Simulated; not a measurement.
Q: TaSe$_{2}$ in space group P6_3/mmc (No. 194; Ta on 2b, Se on 4f) is relaxed with plane-wave PAW LDA. What lattice parameters of the conventional cell result?

A: a = 3.392 Å, c = 12.208 Å.

Q: Give the free coordinates with the occupied sites.

A: In one choice of origin and axes:

```json
[
 {"atom": "Ta", "site": "2b", "symmetry": "-6m2", "x": "0.0000", "y": "0.0000", "z": "0.2500"},
 {"atom": "Se", "site": "4f", "symmetry": "3m.", "x": "0.3333", "y": "0.6667", "z": "0.1140"}
]
```

Q: Is it a metal or does it have a gap at this level?

A: No gap at this level.

The workflow started from an entry of the Crystallography Open Database (COD), which files this formula under 5 space groups. Whether it is the stable phase at ambient conditions was not checked. The cell was relaxed with LDA under the symmetry of its start; whether a distortion lowers the energy is not shown. The run is not spin-polarised. A crystal of weakly bound layers computed without a dispersion correction: the cell and the soft elastic constants depend strongly on that. Spin–orbit coupling is left out wherever it is not named.

Potentials: the later of the program's two PAW sets.
